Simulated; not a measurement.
As (A7 type, space group R-3m)

```
As
1.0
    1.87270     1.08120     3.25149
   -1.87270     1.08120     3.25149
    0.00000    -2.16240     3.25149
As
2
Direct
  0.23274   0.23274   0.23274
  0.76726   0.76726   0.76726
```

In each cell atom 2 (As, nearest neighbour As at 2.517 Å; its periodic images, 3.7 Å or more away, move with it) moves by s·(0.000, 0.000, 1.000) (along Cartesian z), the rest being held.

All values below come from PBEsol-D3(BJ) (plane waves to 420 eV, PAW, scalar-relativistic). k mesh 12×12×12 (Γ-centred), Fermi-Dirac smearing 0.05 eV. Energies are smeared free energies. With partly filled bands, energies and forces of such displacements shift with the k mesh and the smearing. As was relaxed with its symmetry unable to fall. The zero of ΔE is the undisplaced structure.

Successive frames, forces in eV/Å:

```json
[
 {"frame": "s = 0.000 Å", "ΔE (meV/cell)": "0", "F on As1": "(0.000, 0.000, -0.014)", "F on As2": "(0.000, 0.000, 0.014)"},
 {"frame": "s = -0.050 Å", "ΔE (meV/cell)": "9", "F on As1": "(0.000, 0.000, -0.342)", "F on As2": "(0.000, 0.000, 0.342)"},
 {"frame": "s = -0.100 Å", "ΔE (meV/cell)": "32", "F on As1": "(0.000, 0.000, -0.569)", "F on As2": "(0.000, 0.000, 0.569)"}
]
```

**Question.** What are the energy and the forces in the next frame, s = -0.150 Å?

**Answer.** ΔE (meV/cell) = 64.

```csv
atom,Fx,Fy,Fz
As1,0.000,0.000,-0.686
As2,0.000,0.000,0.686
```

(For displaced atoms, the force is minus the slope of the energy, and its curvature is a force constant, which sets phonon frequencies.)
